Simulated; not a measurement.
# MgTiN: competing structures

Computed with DFT PBE, scalar-relativistic, plane waves, PAW. Settings: cutoff 420 eV, Γ-centred meshes spaced at most about 0.3 Å⁻¹, and about 0.25 Å⁻¹ or finer for metals (2π included), Gaussian smearing. Spin is collinear in cells that carry moments; the others ran without spin or lost their moments.

The zero of energy is the elements' standard structures at the same level (N₂ as a molecule); no fitted shifts are applied.

These are static total energies at zero pressure. Only the structures computed here compete, so a lower one can exist. Another magnetic order may lie lower.

Invented guesses were relaxed alike, and ends that match in structure, energy and magnetic state were merged. ΔE counts from the first row. Coordination counts N atoms around Mg and Ti (those within 1.25 times the shortest such distance or 1.15 times the sum of covalent radii, 1.27 where that leaves under three; the shortest distance is added where it exceeds 1.18 times the sum of covalent radii; a slash parts the counts of unlike sites). The ends were matched against large subsets of the Crystallography Open Database and the Materials Project, so a missing match doesn't prove that a structure is unreported.

```tsv
#	reached from	type and space group	atoms	Å³/atom	coordination	ΔE (meV/atom)	gap on mesh (eV)	moments	in databases
1	NbCrN type (P4/nmm)	P4/nmm (No. 129)	6	13.5	Mg 1, Ti 5	0	0.00	none	no match
2	a relaxed cell, shaken at random and relaxed again	P-6m2 (No. 187)	6	13.6	Mg 6/6 from 4.0 Å, Ti 3	178	0.00	none	no match
3	MgNiH type (P4/mmm)	P4/mmm (No. 123)	3	13.3	Mg 4, Ti 2	330	0.00	parallel, 0.3 μB	no match
4	GdPPt type (P-6m2)	P-6m2 (No. 187)	3	16.8	Mg 6 from 3.3 Å, Ti 3	450	0.00	none	no match
5	6-connected net, two elements alternating, guests in its cages	P6_3/mmc (No. 194)	12	14.0	Mg 3, Ti 3	470	0.00	none	no match
6	random cell	P4/mmm (No. 123)	3	21.4	Mg 8 from 3.5 Å, Ti 2	1429	0.00	parallel, 0.2 μB	no match
7	random cell	P4mm (No. 99)	3	22.0	Mg 1, Ti 1	1596	0.00	none	no match
8	random cell	P6/mmm (No. 191)	6	15.1	Mg 2, Ti 6 from 2.9 Å/12 from 3.6 Å	2213	0.00	none	no match
```

The lowest: Space group P4/nmm (No. 129), tetragonal, a = 2.998 Å, c = 8.992 Å. Mg is surrounded by 1 N at 2.21 Å, 4 Mg at 3.00 Å, 4 Ti at 3.14 Å and 4 Mg at 3.20 Å; Ti is surrounded by 5 N at 2.07–2.12 Å, 8 Ti at 2.89–3.00 Å and 4 Mg at 3.14 Å; around N lie 5 Ti at 2.07–2.12 Å and 1 Mg at 2.21 Å. Its energy over the elements is −1.01 eV/atom. Whether it is stable depends on the other phases of the system, which aren't compared here. An observed structure of this formula, if there is one, may be missing.

```cif
data_structure
_symmetry_space_group_name_H-M 'P4/nmm:1'
_symmetry_Int_Tables_number 129
_cell_length_a 2.9979
_cell_length_b 2.9979
_cell_length_c 8.9919
_cell_angle_alpha 90.000
_cell_angle_beta 90.000
_cell_angle_gamma 90.000
_cell_volume 80.81
loop_
_atom_site_label
_atom_site_type_symbol
_atom_site_symmetry_multiplicity
_atom_site_Wyckoff_symbol
_atom_site_fract_x
_atom_site_fract_y
_atom_site_fract_z
_atom_site_occupancy
Mg1 Mg 2 c 0.00000 0.50000 0.13316 1
Ti1 Ti 2 c 0.00000 0.50000 0.60942 1
N1 N 2 c 0.00000 0.50000 0.37913 1
```

The second: Space group P-6m2 (No. 187), hexagonal, a = 3.082 Å, c = 9.923 Å. Mg on its first site has 6 Mg at 3.08 Å and 6 Ti at 3.13 Å; Mg on its second site has 6 N at 2.28 Å, 6 Ti at 2.98 Å and 6 Mg at 3.08 Å; Ti is surrounded by 3 N at 2.02 Å, 6 Mg at 2.98–3.13 Å and 6 Ti at 3.08 Å; around N lie 3 Ti at 2.02 Å and 3 Mg at 2.28 Å. Counting N atoms around Mg and Ti, the first has Mg 1, Ti 5 and the second has Mg 6/6 from 4.0 Å, Ti 3. Shaken at random and relaxed again, row 4 falls into row 2, 273 meV/atom lower, so it is a saddle point or a shallow minimum. Cells without such a test can be saddle points.

```cif
data_structure
_symmetry_space_group_name_H-M 'P 1'
_symmetry_Int_Tables_number 1
_cell_length_a 3.0821
_cell_length_b 3.0821
_cell_length_c 9.9229
_cell_angle_alpha 90.000
_cell_angle_beta 90.000
_cell_angle_gamma 120.000
_cell_volume 81.63
loop_
_atom_site_label
_atom_site_type_symbol
_atom_site_fract_x
_atom_site_fract_y
_atom_site_fract_z
_atom_site_occupancy
Mg1 Mg 0.00000 0.00000 0.00000 1
Mg2 Mg 0.00000 0.00000 0.50000 1
Ti1 Ti 0.66667 0.33333 0.25958 1
Ti2 Ti 0.66667 0.33333 0.74042 1
N1 N 0.33333 0.66667 0.35571 1
N2 N 0.33333 0.66667 0.64429 1
```

Some candidate types were left out of the draw beforehand, so a known form may be missing.
